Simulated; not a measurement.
The cell whose phonons are given is a generated cell of Ga2O3: the first start was made by placing the elements on the sites of a structure type, and the end was not matched to a known phase here, so it may be hypothetical. Known forms of Ga2O3 include space group No. 12, 167.

Phonons of a relaxed structure of Ga$_{2}$O$_{3}$ by density-functional perturbation theory (low response-accuracy setting, no LO–TO term) at Γ and zone-boundary points with q components 0 or ½ of the primitive reciprocal vectors. The numbers are results of PBEsol (plane waves to 420 eV, PAW, scalar-relativistic), not measurements. Γ-centred k-mesh 12×12×6, Fermi–Dirac smearing 0.05 eV. The values are rounded to 5 cm⁻¹; in metals and narrow-gap cells they move by 10 % and more with mesh and smearing.

```xyz
5
Lattice="1.7915 -2.5297 0.0000 1.7915 2.5297 0.0000 -1.7463 0.0000 6.0223" Properties=species:S:1:pos:R:3 pbc="T T T"
O      0.8990     0.6894     1.0419
O      0.9377     0.6894     4.9804
O      0.9184    -1.3281     3.0112
Ga     1.7915    -0.5800     0.0000
Ga     0.9184     0.5293     3.0112
```

Space group C2 (No. 5).

Question: Is this structure dynamically stable at those wavevectors?

Answer: No instability shows at these points (nothing beyond 15i cm⁻¹, the threshold used here). Other wavevectors were not sampled, so this does not prove stability.

Question: Give the phonon wavenumbers.

Answer: 
```
q                                                 wavenumbers (cm⁻¹; i marks imaginary)
------------  -------------------------------------------------------------------------
Γ                     0 (×3), 80, 125, 185, 230, 265, 300, 530, 550, 590, 600, 610, 670
V2 (½, 0, 0)   90, 115, 130, 155, 210, 245, 300, 340, 375, 500, 545, 575, 615, 675, 690
Y (½, ½, 0)   110, 135, 185, 225, 245, 295, 300, 325, 350, 550, 575, 585, 645 (×2), 685
A (0, 0, ½)     35, 70, 105, 110, 170, 195, 205, 230, 395, 540, 560, 565, 620, 690, 700
```

No spin polarisation in the result.
